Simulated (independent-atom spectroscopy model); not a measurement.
**X-ray reflectivity of ZrO₂ / SrTiO₃**

Model calculation of the specular X-ray reflectivity by Parratt recursion with Névot-Croce roughness and Henke factors; no beam divergence or background; θ is the grazing angle of incidence, not 2θ. Photon energy 17479.3 eV; layers from the top.

```csv
layer,density (g/cm³),thickness (nm),roughness of its top (nm)
ZrO₂,5.65,26.6,0.16
SrTiO₃,5.12,substrate,0.45
```

```csv
θ (°),log₁₀ R
0.07,-0.01
0.09,-0.01
0.11,-0.01
0.13,-0.02
0.15,-0.25
0.17,-0.98
0.19,-1.26
0.21,-1.62
0.23,-1.72
0.25,-1.95
0.27,-2.17
0.29,-2.23
0.31,-2.37
0.33,-2.57
0.35,-2.64
0.37,-2.70
0.39,-2.87
0.41,-2.98
0.43,-3.00
0.45,-3.09
0.47,-3.24
0.49,-3.29
0.51,-3.31
0.53,-3.42
0.55,-3.53
0.57,-3.55
0.59,-3.59
0.61,-3.71
0.63,-3.78
0.65,-3.78
0.67,-3.84
0.69,-3.95
0.71,-3.98
0.73,-3.99
0.75,-4.07
0.77,-4.16
0.79,-4.17
0.81,-4.19
0.83,-4.27
0.85,-4.34
0.87,-4.35
0.89,-4.38
0.91,-4.46
0.93,-4.50
0.95,-4.51
0.97,-4.55
0.99,-4.63
1.01,-4.66
1.03,-4.67
1.05,-4.72
```

The reflectivity stays below one half from 0.17° on. Away from its ends the grid shows no minima deeper than 0.02 in log₁₀ R, and log₁₀ R is -4.7 at 1.05°. Above the critical angle this step would barely resolve the fastest fringes.
